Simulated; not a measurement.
A relaxation computed with an electronic-structure code, from input to last step.

```yaml
crystal:
  lattice:
    - [3.5271360177, 2.0363929293, 3.0283759445]
    - [-3.5271360177, 2.0363929293, 3.0283759445]
    - [0.0, -4.0727858586, 3.0283759445]
  atoms:
    - { symbol: Li, position: [0.5333489309, 0.7000155975, 0.8666822642] }
    - { symbol: Li, position: [0.8666822642, 0.5333489309, 0.7000155975] }
    - { symbol: Li, position: [0.7000155975, 0.8666822642, 0.5333489309] }
    - { symbol: Li, position: [0.4666510691, 0.1333177358, 0.2999844025] }
    - { symbol: Li, position: [0.2999844025, 0.4666510691, 0.1333177358] }
    - { symbol: Li, position: [0.1333177358, 0.2999844025, 0.4666510691] }
    - { symbol: Rh, position: [0.1217042617, 0.1217042617, 0.1217042617] }
    - { symbol: Rh, position: [0.8782957383, 0.8782957383, 0.8782957383] }
basis:
  ecutwfc: 420
kpoints:
  mp_grid: { grid: [3, 3, 3] }
hamiltonian:
  xc: pbe
scf:
  occupations: { method: gaussian, width: 0.1 }
  lower_state_search: "off"
output:
  forces: true
  stress: true
  eigenvalues: true
relax:
  adjacent_minimum: "off"
  f_tol: 0.04
  max_steps: 70
  cell: { stress_tol: 0.4 }
```

```bash
dft run input.yaml --threads 1 --pin off --max-ram 2560MiB --backend cpu --events-out ev --progress --plain --runs-dir out
```

The calculation used DFT PBE, scalar-relativistic, plane waves, PAW.

Of 21 frames 10 are shown, positions in Å and forces in eV/Å; the SCF threshold varies from step to step. Steps run on the plane waves of an earlier cell, with a Pulay correction in the pressure. The basis is chosen afresh for the last frame, the zero of the energies, and at times for earlier ones too; energy and pressure step there, also at an unchanged geometry. Here that happened at step 18 (-9 meV/atom, 1.2 GPa); the frames before carry an error of that size.

```xyz
8
Lattice="3.5271 2.0364 3.0284 -3.5271 2.0364 3.0284 0.0000 -4.0728 3.0284" Properties=species:S:1:pos:R:3:forces:R:3 pbc="T T T" step=1 free_energy_over_end_meV_per_atom=1314.37 pressure_GPa=17.93
Li   -0.5879   -1.0182    6.3597   -2.3487   -2.3718   -1.5834
Li    1.1757    0.0000    6.3597    3.2284   -0.8482   -1.5834
Li   -0.5879    1.0182    6.3597   -0.8797    3.2199   -1.5834
Li    1.1757    0.0000    2.7254    3.2284    0.8482    1.5834
Li   -0.5879    1.0182    2.7254   -2.3487    2.3718    1.5834
Li   -0.5879   -1.0182    2.7254   -0.8797   -3.2199    1.5834
Rh    0.0000    0.0000    1.1057    0.0000    0.0000    0.0020
Rh    0.0000    0.0000    7.9794    0.0000    0.0000   -0.0020
8
Lattice="3.5447 2.0465 3.1700 -3.5447 2.0465 3.1700 0.0000 -4.0931 3.1700" Properties=species:S:1:pos:R:3:forces:R:3 pbc="T T T" step=3 free_energy_over_end_meV_per_atom=617.10 pressure_GPa=4.17
Li   -0.9565   -1.0001    6.5270   -1.5970   -0.1214   -0.6934
Li    1.3444   -0.3283    6.5270    0.9036   -1.3224   -0.6934
Li   -0.3879    1.3284    6.5270    0.6934    1.4438   -0.6934
Li    1.3444    0.3283    2.9829    0.9036    1.3224    0.6934
Li   -0.9565    1.0001    2.9829   -1.5970    0.1214    0.6934
Li   -0.3879   -1.3284    2.9829    0.6934   -1.4438    0.6934
Rh    0.0000    0.0000    1.2671    0.0000    0.0000   -1.7450
Rh    0.0000    0.0000    8.2428    0.0000    0.0000    1.7450
8
Lattice="3.5522 2.0509 3.1456 -3.5522 2.0509 3.1456 0.0000 -4.1018 3.1456" Properties=species:S:1:pos:R:3:forces:R:3 pbc="T T T" step=5 free_energy_over_end_meV_per_atom=259.68 pressure_GPa=-0.39
Li   -1.3183   -0.9093    6.3429   -0.5405    0.2715   -0.2838
Li    1.4467   -0.6871    6.3429    0.0352   -0.6038   -0.2838
Li   -0.1283    1.5964    6.3429    0.5054    0.3324   -0.2838
Li    1.4467    0.6871    3.0939    0.0352    0.6038    0.2838
Li   -1.3183    0.9093    3.0939   -0.5405   -0.2715    0.2838
Li   -0.1283   -1.5964    3.0939    0.5054   -0.3324    0.2838
Rh    0.0000    0.0000    1.2692    0.0000    0.0000   -0.7074
Rh    0.0000    0.0000    8.1676    0.0000    0.0000    0.7074
8
Lattice="3.6476 2.1059 2.7327 -3.6476 2.1059 2.7327 0.0000 -4.2118 2.7327" Properties=species:S:1:pos:R:3:forces:R:3 pbc="T T T" step=8 free_energy_over_end_meV_per_atom=144.07 pressure_GPa=-0.05
Li   -1.5508   -0.8952    5.2122   -0.0195   -0.0120   -0.0121
Li    1.5506   -0.8954    5.2122    0.0201   -0.0109   -0.0121
Li    0.0001    1.7906    5.2122   -0.0006    0.0229   -0.0121
Li    1.5506    0.8954    2.9858    0.0201    0.0109    0.0121
Li   -1.5508    0.8952    2.9858   -0.0195    0.0120    0.0121
Li    0.0001   -1.7906    2.9858   -0.0006   -0.0229    0.0121
Rh    0.0000    0.0000    1.2396    0.0000    0.0000    0.1411
Rh    0.0000    0.0000    6.9584    0.0000    0.0000   -0.1411
8
Lattice="3.8438 2.2192 2.4336 -3.8438 2.2192 2.4336 0.0000 -4.4384 2.4336" Properties=species:S:1:pos:R:3:forces:R:3 pbc="T T T" step=10 free_energy_over_end_meV_per_atom=119.79 pressure_GPa=-0.21
Li   -1.7389   -1.0073    4.5842    0.0048    0.0204   -0.0273
Li    1.7418   -1.0023    4.5842   -0.0201   -0.0061   -0.0273
Li   -0.0029    2.0096    4.5842    0.0153   -0.0144   -0.0273
Li    1.7418    1.0023    2.7165   -0.0201    0.0061    0.0273
Li   -1.7389    1.0073    2.7165    0.0048   -0.0204    0.0273
Li   -0.0029   -2.0096    2.7165    0.0153    0.0144    0.0273
Rh    0.0000    0.0000    1.2423    0.0000    0.0000    0.1304
Rh    0.0000    0.0000    6.0585    0.0000    0.0000   -0.1304
8
Lattice="4.0146 2.3178 2.1377 -4.0146 2.3178 2.1377 0.0000 -4.6357 2.1377" Properties=species:S:1:pos:R:3:forces:R:3 pbc="T T T" step=12 free_energy_over_end_meV_per_atom=86.55 pressure_GPa=-0.45
Li   -1.9116   -1.1002    3.9417    0.0537    0.0098   -0.1659
Li    1.9086   -1.1054    3.9417   -0.0354    0.0416   -0.1659
Li    0.0030    2.2056    3.9417   -0.0183   -0.0515   -0.1659
Li    1.9086    1.1054    2.4715   -0.0354   -0.0416    0.1659
Li   -1.9116    1.1002    2.4715    0.0537   -0.0098    0.1659
Li    0.0030   -2.2056    2.4715   -0.0183    0.0515    0.1659
Rh    0.0000    0.0000    1.2468    0.0000    0.0000    0.1952
Rh    0.0000    0.0000    5.1664    0.0000    0.0000   -0.1952
8
Lattice="4.1350 2.3874 1.9029 -4.1350 2.3874 1.9029 0.0000 -4.7747 1.9029" Properties=species:S:1:pos:R:3:forces:R:3 pbc="T T T" step=14 free_energy_over_end_meV_per_atom=35.96 pressure_GPa=-0.77
Li   -1.9882   -1.1458    3.4171   -0.1195   -0.0830   -0.2002
Li    1.9864   -1.1489    3.4171    0.1316   -0.0620   -0.2002
Li    0.0018    2.2948    3.4171   -0.0121    0.1450   -0.2002
Li    1.9864    1.1489    2.2917    0.1316    0.0620    0.2002
Li   -1.9882    1.1458    2.2917   -0.1195    0.0830    0.2002
Li    0.0018   -2.2948    2.2917   -0.0121   -0.1450    0.2002
Rh    0.0000    0.0000    1.2740    0.0000    0.0000    0.2346
Rh    0.0000    0.0000    4.4348    0.0000    0.0000   -0.2346
8
Lattice="4.1618 2.4028 1.8089 -4.1618 2.4028 1.8089 0.0000 -4.8056 1.8089" Properties=species:S:1:pos:R:3:forces:R:3 pbc="T T T" step=17 free_energy_over_end_meV_per_atom=11.95 pressure_GPa=0.23
Li   -2.0804   -1.2010    3.1662    0.0019    0.0003   -0.0029
Li    2.0803   -1.2012    3.1662   -0.0012    0.0015   -0.0029
Li    0.0001    2.4021    3.1662   -0.0007   -0.0018   -0.0029
Li    2.0803    1.2012    2.2605   -0.0012   -0.0015    0.0029
Li   -2.0804    1.2010    2.2605    0.0019   -0.0003    0.0029
Li    0.0001   -2.4021    2.2605   -0.0007    0.0018    0.0029
Rh    0.0000    0.0000    1.3539    0.0000    0.0000    0.0095
Rh    0.0000    0.0000    4.0728    0.0000    0.0000   -0.0095
8
Lattice="4.2103 2.4308 1.8060 -4.2103 2.4308 1.8060 0.0000 -4.8616 1.8060" Properties=species:S:1:pos:R:3:forces:R:3 pbc="T T T" step=19 free_energy_over_end_meV_per_atom=0.27 pressure_GPa=0.38
Li   -2.1049   -1.2157    3.1610   -0.0027    0.0015   -0.0013
Li    2.1053   -1.2150    3.1610    0.0001   -0.0031   -0.0013
Li   -0.0004    2.4307    3.1610    0.0026    0.0016   -0.0013
Li    2.1053    1.2150    2.2571    0.0001    0.0031    0.0013
Li   -2.1049    1.2157    2.2571   -0.0027   -0.0015    0.0013
Li   -0.0004   -2.4307    2.2571    0.0026   -0.0016    0.0013
Rh    0.0000    0.0000    1.3556    0.0000    0.0000   -0.0050
Rh    0.0000    0.0000    4.0625    0.0000    0.0000    0.0050
8
Lattice="4.2289 2.4415 1.8049 -4.2289 2.4415 1.8049 0.0000 -4.8831 1.8049" Properties=species:S:1:pos:R:3:forces:R:3 pbc="T T T" step=21 free_energy_over_end_meV_per_atom=0.00 pressure_GPa=0.02
Li   -2.1146   -1.2209    3.1587    0.0003    0.0003   -0.0006
Li    2.1146   -1.2209    3.1587   -0.0004    0.0001   -0.0006
Li    0.0000    2.4418    3.1587    0.0001   -0.0004   -0.0006
Li    2.1146    1.2209    2.2559   -0.0004   -0.0001    0.0006
Li   -2.1146    1.2209    2.2559    0.0003   -0.0003    0.0006
Li    0.0000   -2.4418    2.2559    0.0001    0.0004    0.0006
Rh    0.0000    0.0000    1.3540    0.0000    0.0000   -0.0007
Rh    0.0000    0.0000    4.0606    0.0000    0.0000    0.0007
```

The start is a random arrangement. At the end the space group is R-3m (tolerance 0.05 Å).

The run took 79 s on 1 thread of Arm Neoverse V1, with other jobs on the host, peak memory 0.32 GiB.

The k mesh is coarse.